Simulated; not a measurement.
How far is this SnBiO2 from the hull?

These are results of an electronic-structure code, DFT PBE, scalar-relativistic, plane waves, PAW, not measurements. All cells share a 420 eV cutoff and Γ-centred k meshes spaced at most about 0.3 Å⁻¹ (about 0.25 or finer for metals, 2π included). No spin polarisation.

Energies over the elements count from the elements' standard structures at the same level (O₂ as a molecule), with no fitted energy shifts. The references include grey tin.

All energies are static (0 K, no zero-point motion). These runs have no spin–orbit coupling, which can matter for Bi.

The competitors are the elements and 14 reference phases of this chemical system (from databases or known types, among them Bi13O20, Bi2O3, Bi3O2, Bi4O7, BiO2, Sn2O, Sn3Bi, Sn3O), relaxed at the same level; other known phases may be missing.

The candidate was reached from: Bi between sheets of the MnO2 type, stage 1.

```cif
data_structure
_symmetry_space_group_name_H-M 'P6_3/mmc'
_symmetry_Int_Tables_number 194
_cell_length_a 3.3768
_cell_length_b 3.3768
_cell_length_c 13.6824
_cell_angle_alpha 90.000
_cell_angle_beta 90.000
_cell_angle_gamma 120.000
_cell_volume 135.12
loop_
_atom_site_label
_atom_site_type_symbol
_atom_site_symmetry_multiplicity
_atom_site_Wyckoff_symbol
_atom_site_fract_x
_atom_site_fract_y
_atom_site_fract_z
_atom_site_occupancy
Sn1 Sn 2 a 0.00000 0.00000 0.00000 1
Bi1 Bi 2 b 0.00000 0.00000 0.25000 1
O1 O 4 f 0.66667 0.33333 0.88849 1
```

Question: Into what would it decompose?

Answer: Its formation energy is -0.630 eV/atom. The lowest competing mixture at this composition is this:

```json
{"phase": "Bi", "space group": "-", "source": "element", "share of atoms": "0.2500", "ΔE_f (eV/atom)": "0.000"}
{"phase": "SnO2", "space group": "P4_2/mnm (No. 136)", "source": "Materials Project", "share of atoms": "0.7500", "ΔE_f (eV/atom)": "-1.612"}
```

The mixture lies at -1.209 eV/atom, and the candidate lies 0.58 eV/atom above it. The candidate matches no cell in the subsets of the Crystallography Open Database and the Materials Project at hand. The margin is far too high for a likely synthesis.
